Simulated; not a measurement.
Cu₃Sn (space group P6_3/mmc)

```
CELL_PARAMETERS angstrom
      5.50961     0.00000     0.00000
     -2.75481     4.77147     0.00000
      0.00000     0.00000     4.27504
ATOMIC_POSITIONS crystal
  Cu 0.15541 0.84459 0.75000
  Cu 0.84459 0.15541 0.25000
  Cu 0.31081 0.15541 0.25000
  Cu 0.68919 0.84459 0.75000
  Cu 0.15541 0.31081 0.75000
  Cu 0.84459 0.68919 0.25000
  Sn 0.33333 0.66667 0.25000
  Sn 0.66667 0.33333 0.75000
```

The slice is a (-1 1 0 0) plane (indices of the conventional cell) through the point (0.311, 0.155, 0.250) (fractional), spanned by u = [001] and v = [110] in vectors of this cell: u (4.28 Å) and v (5.51 Å, at 90° to u). It covers one period; positions are fractions (u, v).

These are r2SCAN (plane waves to 500 eV, PAW, scalar-relativistic) values and carry that method's errors. k mesh 10×10×11. These are valence fields of a PAW run, semicore shells included where kept as valence: close to a nucleus they are smooth pseudo fields. Cu3Sn is run without spin polarisation. Cu3Sn was relaxed with its symmetry unable to fall. This structure of Cu3Sn comes from the Materials Project and wasn't matched to a measured cell, so whether it has been observed is unchecked.

Three fields on this plane, each scaled to ten steps between its own extremes (0 low, 9 high; the total valence density on a logarithmic scale, the potential cut 8 eV below its top; x marks points blanked near nuclei; v = 0 in the bottom row):

Map A
```
|xxxxxx25655455652xxxxx|
|xxxxx0354321234530xxxx|
|xxxxx1332100012331xxxx|
|xxxx13320xxxxx02331xxx|
|x0013421xxxxxxx1243100|
|22234420xxxxxxx0244322|
|22334420xxxxxxx0244332|
|x0013420xxxxxxx0243100|
|xxxx13320xxxxx02331xxx|
|xxxxx1332000002331xxxx|
|xxxxx0354221224530xxxx|
|xxxxxx25655455652xxxxx|
|xxxxxx26777777762xxxxx|
|xxxxxx27999999972xxxxx|
|xxxxx0489999999840xxxx|
|xxxxx1689877789861xxxx|
|xxxx147876555678741xxx|
|xx003676555x555676300x|
|001257754xxxxx45775210|
|223467654xxxxx45676432|
|223467654xxxxx45676432|
|001357754xxxxx45775310|
|x000367655xxx556763000|
|xxxx147876555678741xxx|
|xxxxx2689877789862xxxx|
|xxxxx0489999999840xxxx|
|xxxxxx27999999972xxxxx|
|xxxxxx26787778762xxxxx|
```

Map B
```
|xxxxxx32222322223xxxxx|
|xxxxx6322344432236xxxx|
|xxxxx4223566653224xxxx|
|xxxx42235xxxxx53224xxx|
|x7542224xxxxxxx4222457|
|44321124xxxxxxx4211234|
|44321124xxxxxxx4211234|
|x6532224xxxxxxx4222356|
|xxxx42235xxxxx53224xxx|
|xxxxx4224567654224xxxx|
|xxxxx6322344432236xxxx|
|xxxxxx32222322223xxxxx|
|xxxxxx42222222224xxxxx|
|xxxxxx42223332224xxxxx|
|xxxxx6333334333336xxxx|
|xxxxx4333455543334xxxx|
|xxxx433356777653334xxx|
|xx532234689x986432235x|
|221111357xxxxx75311112|
|000001358xxxxx85310000|
|000001358xxxxx85310000|
|211111357xxxxx75311111|
|x653223468xxx864322356|
|xxxx433356777653334xxx|
|xxxxx4333455543334xxxx|
|xxxxx6333334333336xxxx|
|xxxxxx42223332224xxxxx|
|xxxxxx42222222224xxxxx|
```

Map C
```
|xxxxxx79998889997xxxxx|
|xxxxx5898877788985xxxx|
|xxxxx6887643467886xxxx|
|xxxx68875xxxxx57886xxx|
|x3578986xxxxxxx6898753|
|67899986xxxxxxx6899987|
|77899986xxxxxxx6899987|
|x3578986xxxxxxx6898753|
|xxxx68875xxxxx57886xxx|
|xxxxx7887543457887xxxx|
|xxxxx5898876788985xxxx|
|xxxxxx79998889997xxxxx|
|xxxxxx79999999997xxxxx|
|xxxxxx79998889997xxxxx|
|xxxxx4788766678874xxxx|
|xxxxx5776533356775xxxx|
|xxxx577530000035775xxx|
|xx467764000x000467764x|
|778887520xxxxx02578887|
|999997500xxxxx00579999|
|999997500xxxxx00579999|
|778887510xxxxx01578887|
|x346776300xxx003677643|
|xxxx577530000035775xxx|
|xxxxx5776433346775xxxx|
|xxxxx4788766678874xxxx|
|xxxxxx79998889997xxxxx|
|xxxxxx79999999997xxxxx|
```

Task: Assign the maps to these fields: electron localisation function (ELF); valence electron density; electrostatic potential energy of an electron, from the cell's mean.

Result: A is the electron localisation function (ELF); B is the valence electron density; C is the electrostatic potential energy of an electron, from the cell's mean.
